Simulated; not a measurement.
InCl in space group Cmcm (No. 63; In on 4c, Cl on 4c) under volume change, PBE in a plane-wave PAW code, shape and atoms relaxed at each volume.

```tsv
V (Å³/atom)	E − E(relaxed) (meV/atom)	P (GPa)
28.522	11.7	1.54
29.462	4.7	0.88
30.403	1.1	0.39
31.343	0.0	0.00
32.283	0.8	-0.26
33.223	…	…
34.164	…	…
```

Q: Some entries are withheld; supply them.

A: 
- 34.164, E − E(relaxed) (meV/atom): 5.2
- 34.164, P (GPa): -0.46
- 33.223, E − E(relaxed) (meV/atom): 2.7
- 33.223, P (GPa): -0.40

Q: What does a third-order Birch–Murnaghan fit give for V₀, B₀ and B′?

A: V₀ = 31.38 Å³/atom, B₀ = 9.8 GPa, B′ = 11.7.

The workflow started from a Materials Project entry (that database holds measured and hypothetical structures alike); the Crystallography Open Database copy checked does not list it. COD files the formula under space group No. 198, so this cell is another polymorph or a model. Whether it is the stable phase at ambient conditions was not checked. The cell was relaxed with PBE under the symmetry of its start; its stability against distortions is not shown here. A crystal of weakly bound chains computed without a dispersion correction: the cell and the soft elastic constants depend strongly on that.

Potentials: the later of the program's two PAW sets.
